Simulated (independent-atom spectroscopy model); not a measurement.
CeNiC₂: calculated X-ray and electron spectroscopy data

Density 7.012 g/cm³ (from a DFT-relaxed cell); formula mass 223 g/mol; mass fractions Ce 62.9 %, Ni 26.3 %, C 10.8 %.

**X-ray fluorescence.** Calculated with the Sherman equation for a thick sample under monochromatic light: primary fluorescence only, ideal detector. Only a fixed set of main lines is modelled (Kα, Kβ; from Sc Lℓ, Lη, Lα, Lβ1-4,6,15, Lγ1-3; from Gd Mα and Mβ, which are rough), and Siegbahn partners within 80 eV are merged at their weighted mean. Lines under 1 keV or 0.3 % are left out.

Conditions: 59.54 keV photons, incidence 45°, take-off 45° from the surface.

```tsv
energy (keV)	assignment	relative intensity	depth (μm)
4.838	Ce Lα1,2	0.68	4.1
5.263	Ce Lβ1	0.44	5.0
34.279	Ce Kα2	53.7	76
34.720	Ce Kα1	100.0	77
39.170	Ce Kβ3	11.8	90
39.258	Ce Kβ1	23.0	90
40.230	Ce Kβ2	7.8	92
```

The depth is the 1/e sampling depth of each line in this geometry.

**Photoelectron survey.** Simulated without chemical shifts from Dirac-Slater cross sections, dipole angular factors and TPP-2M paths; analyser transmission is flat. The TPP-2M gap parameter is set to 0, which shortens the paths if the solid is an insulator. At this photon energy non-dipole terms are ignored and TPP-2M is extrapolated. Listed are full shells bound by more than 14 eV, with kinetic energy above 150 eV and area above 1 % of the strongest (a doublet is listed only if both partners pass the cuts on binding and kinetic energy, and then whole if its stronger partner passes 1 %); Auger lines and the 2s levels of N, O and F are left out, and shallow levels are bands in real solids.

Conditions: photon energy 9251.7 eV, 90° between source and analyser.

```csv
binding energy (eV),assignment,relative intensity
17.0,Ce 5p3/2,1.1
19.8,Ce 5p1/2,0.67
37.8,Ce 5s,1.1
109.0,Ce 4d,3.4
110.8,Ni 3s,2.5
206.5,Ce 4p3/2,7.3
223.2,Ce 4p1/2,4.2
284.2,C 1s,1.1
291.0,Ce 4s,5.9
852.7,Ni 2p3/2,5.8
870.0,Ni 2p1/2,3.2
883.8,Ce 3d5/2,9.6
902.4,Ce 3d3/2,7.1
1008.6,Ni 2s,15.5
1187.0,Ce 3p3/2,31.5
1274.0,Ce 3p1/2,18.1
1436.0,Ce 3s,22.2
5723.0,Ce 2p3/2,100.0
6164.0,Ce 2p1/2,52.7
6548.0,Ce 2s,41.2
8333.0,Ni 1s,37.0
```

**Photon attenuation.** Mixture-rule values, computed from tabulated elemental coefficients (Elam et al. 2002): photoabsorption, coherent and incoherent scattering.

| hν (keV) | μ/ρ (cm²/g) | half-value layer (mm) | photo (%) | coherent (%) | incoherent (%) |
| --- | --- | --- | --- | --- | --- |
| 8.048 | 244.4 | 0.00405 | 98.8 | 1.2 | 0.0 |
| 13.6 | 82.58 | 0.0120 | 97.9 | 2.0 | 0.1 |
| 15 | 63.64 | 0.0155 | 97.5 | 2.4 | 0.1 |
| 17.48 | 42.16 | 0.0234 | 96.8 | 3.0 | 0.2 |
| 20 | 29.36 | 0.0337 | 96.0 | 3.7 | 0.3 |
| 50 | 10.23 | 0.0966 | 96.0 | 2.8 | 1.2 |
| 59.54 | 6.487 | 0.152 | 94.8 | 3.3 | 1.9 |
| 150 | 0.6190 | 1.60 | 75.1 | 7.0 | 17.9 |
| 194 | 0.3557 | 2.78 | 63.1 | 7.6 | 29.3 |
| 300 | 0.1701 | 5.81 | 39.2 | 7.0 | 53.8 |
